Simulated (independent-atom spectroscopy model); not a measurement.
**Electron backscattering and penetration of Ge₃Mo₅C**

Material: Ge₃Mo₅C, density 9.13 g/cm³ (from a DFT-relaxed cell). Monte Carlo simulation with 6000 electron tracks, free-atom Dirac elastic cross sections and the Joy-Luo stopping power; no straggling, secondaries or channelling.

Beam tilt 0° from the normal.

```csv
beam (keV),backscatter coefficient,mean exit energy / beam energy,depth holding 99 % of tracks (nm),median deposition depth (nm),radius holding 90 % of exits (nm)
2,0.35,0.71,31,9.0,14
15,0.35,0.71,620,190,350
20,0.36,0.72,1000,310,560
```

Run: 1.1 s of CPU time on 1 thread of Intel(R) Xeon(R) Processor @ 2.60GHz (shared host), peak memory 0.87 GiB.
